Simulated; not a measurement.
TiPbO$_{3}$:
```
CELL_PARAMETERS angstrom
      3.83914     0.00000     0.00000
      0.00000     3.83914     0.00000
      0.00000     0.00000     4.77892
ATOMIC_POSITIONS crystal
  Ti 0.50000 0.50000 0.59785
  Pb 0.00000 0.00000 0.15667
  O  0.00000 0.50000 0.48684
  O  0.50000 0.00000 0.48684
  O  0.50000 0.50000 0.96199
```

Relaxed with PBE. Special points in fractions of this cell's reciprocal vectors: Γ (0.000, 0.000, 0.000); X (0.000, 0.500, 0.000); M (0.500, 0.500, 0.000); Z (0.000, 0.000, 0.500); R (0.000, 0.500, 0.500); A (0.500, 0.500, 0.500).

List the band energies nearest the valence-band maximum at these points for plane-wave PAW PBE.

In eV from the valence-band maximum; about four levels below and three above (degenerate sets whole), none deeper than 8.9 eV; points with the same levels are listed once.

| k | below | above |
|---|---|---|
| Γ | -2.35 -2.15 -1.17 -1.17 | 1.97 3.84 3.84 |
| X | -2.45 -2.17 -2.15 0.00 | 2.89 3.20 3.44 |
| M | -2.78 -2.78 -2.44 -2.32 -0.37 | 2.82 3.26 3.34 3.34 |
| Z | -2.19 -1.31 -1.23 -1.23 | 1.97 2.72 4.02 4.02 |
| R | -2.39 -1.93 -1.40 -0.91 | 3.04 3.51 4.04 |
| A | -3.21 -1.22 -1.22 -0.38 | 2.98 2.98 3.66 |

Space group P4mm. Its axis ratio c/a = 1.24 departs by over 6 % from that of the usual cell of this phase: another minimum, or an error of the functional. The cell was relaxed with PBE under the symmetry of its start; its stability against distortions is not shown here. No spin polarisation was allowed. Scalar-relativistic: spin–orbit coupling is off unless named, which matters more the heavier the elements.

Potentials: the later of the program's two PAW sets.
